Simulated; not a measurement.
Input file of a DFT run on Pa2S with the program:

```yaml
crystal:
  lattice:
    - [0.0, 3.2409061125, 3.2409061125]
    - [3.2409061125, 0.0, 3.2409061125]
    - [3.2409061125, 3.2409061125, 0.0]
  atoms:
    - { symbol: Pa, position: [0.25, 0.25, 0.25], spin: 2.0 }
    - { symbol: Pa, position: [0.75, 0.75, 0.75], spin: 2.0 }
    - { symbol: S, position: [0.0, 0.0, 0.0] }
basis:
  ecutwfc: 420
  ecutrho_ratio: 4
kpoints:
  mp_grid: { grid: [6, 6, 6] }
hamiltonian:
  xc: pbesol
scf:
  occupations: { method: gaussian, width: 0.05 }
output:
  forces: true
  stress: true
  eigenvalues: true
  populations: true
magnetization:
  spin_polarized: true
```

Launched as:
```sh
dft run input.yaml --threads 4 --pin off --max-ram 4096MiB --backend cpu --events-out ev --progress --plain --runs-dir out
```

The structure was built from a prototype; whether the compound forms in it isn't claimed.

Question: Before reading the output: what should come out?

Answer: Pressure -2.0 GPa, gap on the mesh zero (metallic), site spin moments Pa 0.20 μB (PBEsol, scalar-relativistic).

The output:

```
band count auto-derived: 34 (N_el = 32.0; filled up to band 16; 22 by the electrons, moments and atoms)
Pseudopotentials: kind: paw
Pseudopotential: Pa, paw, valence charge 13, recommended cutoff 420 eV (normal), Pa.paw
Pseudopotential: S, paw, valence charge 6, recommended cutoff 420 eV (normal), S.paw
Crystal: 3 atoms, lattice volume = 68.082 Å³
Basis set: ecut = 420 eV, 1363 PW (Γ), exchange–correlation on 64×64×64 points (8 copies of the dense FFT grid, shifted against one another)
Bands: 34, of which v1, the nominal top of the filled ones, is band 16 counted from 1 (15 counted from 0)
Symmetry: 48 space group operations
Space group: Fm-3m (ITA 225), of the structure as read, at distance tolerance 4.1e-5 Å
Magnetic group: BNS 225.116 (UNI 1618), of the structure as read, at distance tolerance 4.1e-5 Å
k-points: 16 of 216
Initial density: superposition of atomic densities (chi_scale 0.1, normalization cell, long waves kept (reshape's long-wave potential 0.00 eV rms))
Starting moments: Σ|m| = 4 μB on 2 of 3 sites
Initial wavefunctions: pseudopotential atomic-orbital guess
Functional: x = pbesol(κ = 0.804, μ = 0.12346), c = pbesol(β = 0.046)
iter 1 solved again at ethr=3.08e-3 eV; its pass at ethr=3.10e-3 eV (dr2=9.84e-1 eV) is discarded
```

SCF trace (energy estimate counted from the last row):
```tsv
iteration	ΔE (eV)	density residual (eV)	M (μB)
1	-0.320	9.81e-1	1.648
2	-0.126	4.77e-1	1.592
3	0.035	7.45e-3	1.276
4	0.013	5.92e-3	1.132
5	8.9e-04	5.95e-4	1.007
6	7.0e-04	3.05e-5	0.954
7	6.0e-04	1.53e-5	0.930
8	4.8e-04	1.29e-5	0.879
9	2.4e-04	9.95e-7	0.776
10	5.1e-05	8.36e-6	0.656
11	6.0e-06	2.46e-6	0.609
12	6.8e-05	4.84e-6	0.517
13	2.1e-05	1.71e-6	0.635
14	1.7e-05	1.51e-6	0.630
15	3.0e-06	2.95e-7	0.605
16	0.000	1.91e-9	0.590
17	0.000	2.99e-10	0.589
```

```
SCF 1 converged in 17 iterations: F = -27819.679089 eV  dr2 = 2.99e-10
SCF converged after 17 iterations
Magnetization: 0.5888 μB (16.2944 up, 15.7056 down)
Absolute magnetization: 0.5956 μB (∫|ρ↑−ρ↓|, with the PAW one-centre terms)
Per-site moments (μB) at R_I (Å): [(0.20252, 1.15777), (0.20252, 1.15777), (0.00494, 1.15777)]
Free energy (F): -27819.679089 eV
E sigma→0 (E₀):  -27819.673126 eV
Entropy (-TS):   -0.011926 eV (-3.975 meV/atom)
Fermi energy:    17.208352 eV
--- Forces (eV/Å), atoms counted from 1 ---
  atom   1  Pa     0.00000000     0.00000000     0.00000000
  atom   2  Pa     0.00000000     0.00000000     0.00000000
  atom   3  S      0.00000000     0.00000000     0.00000000
--- Stress (GPa, compression-positive) ---
       -2.012048       0.000000       0.000000
        0.000000      -2.012048       0.000000
        0.000000       0.000000      -2.012048
  P = ⅓ Tr σ = -2.0120 GPa (-20.120 kbar)
--- Band table (eV; the first three rows and the last of 32) ---
  k-point 0 ↑: bands = ["-25.0197", "-24.4794", "-2.1991", "-2.1991", "-2.1991", "-0.5829", "-0.5829", "-0.5829", "2.3741", "10.7279", "10.7279", "10.7279", "14.6586", "14.6586", "14.8959", "17.7796", "17.7796", "17.7796", "18.0112", "18.0112", "18.0112", "18.0531", "18.0531", "18.0531", "18.6552", "18.8026", "18.8026", "18.8026", "19.3002", "22.0711", "22.0711", "22.0711", "23.2277", "23.2277"]
  k-point 1 ↑: bands = ["-24.9831", "-24.5151", "-2.1796", "-2.1217", "-2.1217", "-0.9880", "-0.7308", "-0.7308", "2.8506", "10.8603", "10.9542", "10.9542", "15.0715", "15.0715", "15.5963", "17.6076", "17.6266", "17.6266", "17.8466", "17.9692", "17.9692", "18.0763", "18.0763", "18.1088", "18.5426", "18.7334", "18.8540", "18.8540", "19.5455", "20.4940", "21.4243", "21.4243", "23.6980", "23.6980"]
  k-point 2 ↑: bands = ["-24.8833", "-24.6132", "-2.1950", "-1.8935", "-1.8935", "-1.5058", "-1.0959", "-1.0959", "3.5090", "11.4901", "11.4901", "11.5750", "15.9897", "15.9897", "16.1548", "17.1214", "17.1214", "17.4803", "17.7625", "17.7925", "17.7925", "18.0301", "18.3088", "18.3088", "18.3397", "18.5452", "19.1193", "19.1193", "19.6055", "20.5673", "20.6587", "20.6587", "22.2035", "22.8990"]
  k-point 15 ↓: bands = ["-24.6688", "-24.5793", "-3.2310", "-2.6542", "-2.0226", "-0.8493", "-0.0781", "0.0618", "3.6728", "11.3181", "12.3361", "12.4233", "15.5855", "16.5052", "16.6054", "16.7102", "17.3962", "17.5346", "17.7560", "17.8774", "18.0091", "18.0366", "18.3016", "18.3037", "18.5886", "18.6461", "18.9257", "19.2117", "19.2763", "19.8115", "20.5040", "20.7131", "21.0037", "22.8572"]
--- Löwdin populations: 3 sites ---
  site symbol       q [e]    m [muB]
     0     Pa     13.2387     0.2971
     1     Pa     13.2387     0.2971
     2      S      5.3688    -0.0091
```

Cost: 3.6 s on 4 threads of Arm Neoverse V2, with other jobs on the host, peak memory 0.44 GiB.

No spin–orbit coupling, a notable omission for heavy elements. Site moments are of spin, integrated over atomic spheres. A displaced or strained copy of the relaxed cell lay 1.4 meV/atom lower, so the structure isn't a true minimum at this level, unless the mesh, which matters in a metal, makes it so. The k-mesh is coarse, so small energy differences aren't converged.
